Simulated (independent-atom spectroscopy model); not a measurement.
## Neutron scattering length density of Nb₅GaSn₂

Material: Nb₅GaSn₂, density 8.835 g/cm³ (from a cell in the Crystallography Open Database). Calculated from tabulated bound coherent scattering lengths (real part) and cross sections, with absorption scaled as 1/v; nuclear scattering only.

Wavelength 1.798 Å.

* Scattering length density: 3.79 × 10⁻⁶ Å⁻²
* Critical q: 0.0138 Å⁻¹
* Absorption coefficient: 0.0672 cm⁻¹
* Incoherent coefficient: 0.00149 cm⁻¹
* N × coherent cross section (no crystal structure): 0.329 cm⁻¹
* 1/e length, absorption and incoherent: 145 mm
* X-ray scattering length density at Cu Kα (rₑNΣf₁, Henke): 65.0 × 10⁻⁶ Å⁻²
